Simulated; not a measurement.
Relaxed candidate structures of BeTe:

**A**
```xyz
6
Lattice="3.7263 0.0000 0.0000 -1.8632 3.2271 0.0000 0.0000 0.0000 10.3827" Properties=species:S:1:pos:R:3 pbc="T T T"
Be     0.9316     1.6135     6.9218
Be     1.8632     0.0000     0.0000
Be    -0.9316     1.6135     3.4609
Te     0.0000     0.0000     5.1913
Te     0.0000     0.0000     8.6522
Te     0.0000     0.0000     1.7305
```

**B**
```
CELL_PARAMETERS angstrom
      3.45683     0.00000     0.00000
      0.00000     3.49259     0.00000
      0.00000     0.00000     6.31495
ATOMIC_POSITIONS crystal
  Be 0.50000 0.50000 0.81113
  Be 0.50000 0.50000 0.18887
  Te 0.00000 0.00000 0.00000
  Te 0.50000 0.00000 0.50000
```

**C**
```xyz
4
Lattice="3.8054 0.0000 0.0000 -1.9027 3.2956 0.0000 0.0000 0.0000 5.9673" Properties=species:S:1:pos:R:3 pbc="T T T"
Te     0.0000     2.1971     1.4918
Te     1.9027     1.0985     4.4755
Be     0.0000     0.0000     0.0000
Be     0.0000     0.0000     2.9837
```

**D**
```
BeTe
1.0
    3.62451     0.00000     0.00000
    0.00000     3.62451     0.00000
    0.00000     0.00000     3.08713
Be Te
1 1
Cartesian
  1.81225   1.81225   1.54357
  0.00000   0.00000   1.54357
```

Question: Put the candidates in order of energy per atom, lowest first, for PBEsol (plane waves to 420 eV, PAW, scalar-relativistic).

Answer: C (reference), A (+0.26 eV/atom), B (+0.28 eV/atom), D (+0.36 eV/atom)

The lowest structure calculated, F-43m, cF8, zinc blende type, is not among these; it lies 0.43 eV/atom below the lowest of them.  2 generated cells of layers, chains or molecules, poorly bound without dispersion, are left out. Each run could gain symmetry but not lose that of its start, so entries can be saddle points. All of these are generated cells (placed on structure types, drawn at random, substituted or restacked) that were not matched to a known phase here. Static energies at zero pressure. The runs use different k-meshes, so differences are rounded accordingly. No spin polarisation in the result.
